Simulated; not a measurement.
A starting guess for Ta:

```yaml
crystal:
  lattice:
    - [-1.65500, 1.65500, 1.65500]
    - [1.65500, -1.65500, 1.65500]
    - [1.65500, 1.65500, -1.65500]
  atoms:
    - { symbol: Ta, position: [0.00000, 0.00000, 0.00000] }
```

Q: What pressure does LDA in a plane-wave PAW code find here?

A: -10.1 GPa.

Q: Cell and atoms are relaxed under the start's symmetry. What changes?

A: The volume shrinks by 4.9 % and the energy changes by -29 meV/atom; space group Im-3m. Structure at the end of this first relaxation, on a 14 × 14 × 14 k-mesh:
```yaml
crystal:
  lattice:
    - [-1.62779, 1.62779, 1.62779]
    - [1.62779, -1.62779, 1.62779]
    - [1.62779, 1.62779, -1.62779]
  atoms:
    - { symbol: Ta, position: [0.00000, 0.00000, 0.00000] }
```

The cell was relaxed with LDA under the symmetry of its start. The run is not spin-polarised. Scalar-relativistic: spin–orbit coupling is off unless named, which matters more the heavier the elements.

Potentials: the later of the program's two PAW sets.
